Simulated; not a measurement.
Relaxed-ion elastic tensor of MoRu$_{3}$ (Cu3Au type, space group No. 221) in GPa (Voigt order), the unnamed program at the PBEsol level (PAW); density 11.99 g/cm³, 13.82 Å³ per atom.

```tsv
	1	2	3	4	5	6
1	477	250	250	0.0	0.0	0.0
2	250	477	250	0.0	0.0	0.0
3	250	250	477	0.0	0.0	0.0
4	0.0	0.0	0.0	237	0.0	0.0
5	0.0	0.0	0.0	0.0	237	0.0
6	0.0	0.0	0.0	0.0	0.0	237
```

Task: Is the crystal mechanically stable?

Result: Yes: the smallest eigenvalue of C is 227 GPa.

Task: Work out the Voigt, Reuss and Hill averages.

Result: K_V = 326, K_R = 326, K_H = 326; G_V = 188, G_R = 165, G_H = 176 GPa.

Task: Give Young's modulus, Poisson's ratio, Pugh's ratio and the universal anisotropy index.

Result: E = 9KG/(3K + G) = 448 GPa; ν = 0.27; K/G = 1.85 (near the Pugh limit of 1.75, no verdict); A_U = 5G_V/G_R + K_V/K_R − 6 = 0.68.

Task: Estimate the sound speeds and the Debye temperature.

Result: v_l = √((K + 4G/3)/ρ) = 6840 m/s, v_t = √(G/ρ) = 3830 m/s, mean 4270 m/s; Θ = (h/k)(3n/4πV)^(1/3) v_m = 529 K.

Task: Give the Zener ratio and Young's modulus along [100], [110] and [111].

Result: A = 2C44/(C11 − C12) = 2.09; 1/E = S11 − 2(S11 − S12 − S44/2)Γ with Γ = 0, 1/4, 1/3 gives 305, 469, 573 GPa.

Task: Solve the Christoffel equation for the three sound speeds along [100], [110], [111].

Result: Eigenvalues of C_ijkl n_j n_l equal ρv². In km/s, slowest first: [100] 4.45, 4.45, 6.31; [110] 3.07, 4.45, 7.08; [111] 3.59, 3.59, 7.32.

Space group Pm-3m (Cu3Au type). The cell is a constructed one: a structure type filled with these elements; neither database checked (COD, Materials Project) lists it. Whether it is the stable phase at ambient conditions was not checked. Symmetry was held in the PBEsol relaxation; its stability against distortions is not shown here. The run is not spin-polarised. As this level gives no gap, shear constants depend on the k-mesh and smearing (Fermi–Dirac, 0.1 eV here).

Potentials: the earlier of the program's two PAW sets. The files were generated under PBE; for other functionals the program regenerates the frozen cores, and for LDA and PBEsol the local potential too.
